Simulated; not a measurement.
**Structure search for Sc2SiSe**

The calculation used DFT PBE, scalar-relativistic, plane waves, PAW. All cells share a 420 eV cutoff and Γ-centred k meshes spaced at most about 0.3 Å⁻¹ (about 0.25 or finer for metals, 2π included). Spin is collinear in cells that carry moments; the others ran without spin or lost their moments.

The zero of energy is the elements' standard structures at the same level; no fitted shifts are applied.

All energies are static (0 K, no zero-point motion). The comparison covers the computed candidates alone. For metals, differences of a few meV/atom aren't resolved. The reference form of Se is held partly by dispersion forces, which this level lacks. Another magnetic order may lie lower.

Invented guesses were relaxed alike, and ends that match in structure, energy and magnetic state were merged. ΔE counts from the first row. Coordination counts Se or Si atoms around Sc (for each partner element, those within 1.25 times its shortest distance or 1.15 times the sum of covalent radii, where it is the nearest in units of that sum or under 1.3; a slash parts the counts of unlike sites). The ends were matched against large subsets of the Crystallography Open Database and the Materials Project, so a missing match doesn't prove that a structure is unreported.

```csv
#,reached from,type and space group,atoms,Å³/atom,coordination,ΔE (meV/atom),gap on mesh (eV),moments,in databases
1,SrHfN2 type (R-3m),R-3m (No. 166),4,20.6,Sc 6,0,0.00,none,no match
2,Zr2SbP type (P6_3/mmc),P6_3/mmc (No. 194),8,20.8,Sc 6,10,0.00,none,no match
3,HoAgTe2 type (P3m1),P3m1 (No. 156),4,22.3,Sc 4/6,514,0.00,none,no match
4,Li2CuAs type (P6_3/mmc),P6_3/mmc (No. 194),8,20.1,Sc 7,1088,0.00,none,no match
5,random cell,P6/mmm (No. 191),4,26.2,Sc 3,1308,0.00,none,no match
6,random cell,P6/mmm (No. 191),4,26.0,Sc 3,1630,0.00,"parallel, 0.4 μB",no match
```

The lowest: Space group R-3m (No. 166), trigonal, a = 3.841 Å, c = 19.367 Å. Around Sc lie 3 Si at 2.69 Å and 3 Se at 2.79 Å; Si has 6 Sc at 2.69 Å; Se is surrounded by 6 Sc at 2.79 Å. Its energy over the elements is −1.17 eV/atom. A negative formation energy is needed for stability but isn't enough: competing phases decide. An observed structure of this formula, if there is one, may be missing.

```cif
data_structure
_symmetry_space_group_name_H-M 'R-3m:H'
_symmetry_Int_Tables_number 166
_cell_length_a 3.8411
_cell_length_b 3.8411
_cell_length_c 19.3666
_cell_angle_alpha 90.000
_cell_angle_beta 90.000
_cell_angle_gamma 120.000
_cell_volume 247.45
loop_
_atom_site_label
_atom_site_type_symbol
_atom_site_symmetry_multiplicity
_atom_site_Wyckoff_symbol
_atom_site_fract_x
_atom_site_fract_y
_atom_site_fract_z
_atom_site_occupancy
Sc1 Sc 6 c 0.00000 0.00000 0.24565 1
Si1 Si 3 b 0.33333 0.66667 0.16667 1
Se1 Se 3 a 0.00000 0.00000 0.00000 1
```

The second: Space group P6_3/mmc (No. 194), hexagonal, a = 3.825 Å, c = 13.129 Å. Sc is surrounded by 3 Si at 2.69 Å and 3 Se at 2.82 Å; Si is surrounded by 6 Sc at 2.69 Å; Se has 6 Sc at 2.82 Å. Counting Se or Si atoms around Sc, the first and the second both have Sc 6. Cells relaxed within their symmetry can be saddle points.

```
CELL_PARAMETERS angstrom
3.82527 0.00000 0.00000
-1.91263 3.31278 0.00000
0.00000 0.00000 13.12855
ATOMIC_POSITIONS crystal
Sc 0.66667 0.33333 0.61638
Sc 0.33333 0.66667 0.38362
Sc 0.33333 0.66667 0.11638
Sc 0.66667 0.33333 0.88362
Si 0.00000 0.00000 0.50000
Si 0.00000 0.00000 0.00000
Se 0.66667 0.33333 0.25000
Se 0.33333 0.66667 0.75000
```

Some structure types and database cells were kept out of the candidates from the start, so a known form may be missing.
